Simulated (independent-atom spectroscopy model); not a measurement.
Calculated thin-foil intensities (RBEB ionisation, xraylib yields and rates) for an ideal detector. Only a fixed set of main lines is modelled (Kα, Kβ; from Sc Lℓ, Lη, Lα, Lβ1-4,6,15, Lγ1-3; from Gd Mα and Mβ, which are rough), and Siegbahn partners within 80 eV are merged at their weighted mean. Lines under 0.5 % are left out. Conditions: 300 keV beam, spectrum up to 20 keV.

Q: Which composition gives this spectrum?

```tsv
energy (keV)	relative intensity
0.392	5.0
1.487	27.9
1.645	100.0
1.699	29.6
6.960	2.6
7.893	58.1
8.139	0.66
8.905	4.8
9.023	0.63
9.023	25.0
9.163	6.2
9.346	10.1
10.516	4.6
10.866	2.7
```

In this model the signal per atom, relative to the largest, is 0.250 for the peak at 0.392, 0.464 for the peak at 1.487, 1.00 for the peak at 1.645.

A. Hf₅Al₃N
B. Hf₁₀Al₅N₃
C. Hf₁₀Al₃N₃
D. Hf₃AlN

A: A. Assignments: 0.392 N Kα1,2, 1.487 Al Kα1,2, 1.645 Hf Mα1,2, 1.699 Hf Mβ, 6.960 Hf Lℓ, 7.893 Hf Lα1,2, 8.139 Hf Lη, 8.905 Hf Lβ4, 9.023 Hf Lβ6, 9.023 Hf Lβ1, 9.163 Hf Lβ3, 9.346 Hf Lβ2,15, 10.516 Hf Lγ1, 10.866 Hf Lγ2,3. Intensity over signal per atom gives N 5.0/0.250 ≈ 20, Al 27.9/0.464 ≈ 60, Hf 100.0/1.00 ≈ 100, in the ratio 1 : 3 : 5.
